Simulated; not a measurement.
TiO2:
```cif
data_O4Ti2
_chemical_formula_sum 'Ti2 O4'
_space_group_name_H-M_alt 'P42/mnm'
_space_group_IT_number 136
_space_group_name_Hall '-P 4n 2n'
_cell_length_a 4.64324
_cell_length_b 4.64324
_cell_length_c 2.96392
_cell_angle_alpha 90.000
_cell_angle_beta 90.000
_cell_angle_gamma 90.000
loop_
_atom_site_label
_atom_site_type_symbol
_atom_site_symmetry_multiplicity
_atom_site_Wyckoff_symbol
_atom_site_fract_x
_atom_site_fract_y
_atom_site_fract_z
_atom_site_occupancy
Ti1 Ti 2 a 0.00000 0.00000 0.00000 1
O1 O 4 f 0.30513 0.30513 0.00000 1
```

Relaxed at zero pressure with plane-wave PAW PBE.

Q: The volume is raised by 9 % and shape and atoms relax at that volume. What pressure results, and how do the axes share the change?

A: -13.3 GPa; a 3.9 %, b 3.9 %, c 1.0 %; the energy rises by 44 meV/atom.

Q: The gap sampled on the k-mesh is 1.86 eV before. And after?

A: 1.93 eV.

Q: Give the new structure.

A: 
Space group P4₂/mnm (No. 136); a = b = 4.823 Å, c = 2.994 Å, α = β = γ = 90.00°

```
atom  site  symmetry       x       y       z
----  ----  --------  ------  ------  ------
Ti      2a      m.mm  0.0000  0.0000  0.0000
O       4f      m.2m  0.3102  0.3102  0.0000
```

The stretched cell was relaxed within the rutile symmetry, so distortions that lower the symmetry were not tried; no other phase was compared at this pressure.

Space group P4_2/mnm (rutile). The cell was relaxed with PBE under the symmetry of its start. At this level the phase is dynamically unstable (imaginary phonons). No spin polarisation was allowed.

Potentials: the later of the program's two PAW sets.
